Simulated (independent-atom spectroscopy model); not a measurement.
Model calculation of the angle-resolved photoelectron peak ratio of a uniform film on a substrate, with effective attenuation lengths from TPP-2M inelastic mean free paths (nominal band gaps) corrected for elastic scattering by the single-scattering albedo, Dirac-Hartree-Slater cross sections, magic-angle geometry in the dipole approximation. Angles are from the surface normal. Film Nb (8.25 g/cm³) on MgO (3.58 g/cm³), photon energy 9251.7 eV, peaks Nb 2p3/2 (film) and Mg 1s (substrate).

Attenuation lengths: 8.01 nm for the film peak in the film, 9.12 nm for the substrate peak in the film and 12.8 nm in the substrate.

Question: The model is R = R∞·[1 − exp(−d/(L_f cos θ))]/exp(−d/(L_s cos θ)), with L_f and L_s the lengths of the film and substrate peaks in the film, and R∞ = 3.137 the ratio of the two bulk signals. How thick is the film?

| emission angle (°) | film/substrate ratio |
| --- | --- |
| 0 | 20.2 |
| 10 | 20.9 |
| 20 | 23.3 |
| 30 | 28.4 |
| 40 | 39.1 |
| 45 | 49.1 |
| 50 | 65.6 |
| 55 | 96.1 |

Answer: d = 18 nm. At normal emission 1 − exp(−d/L_f) = 0.894 and exp(−d/L_s) = 0.139, which gives R ≈ 20.2.
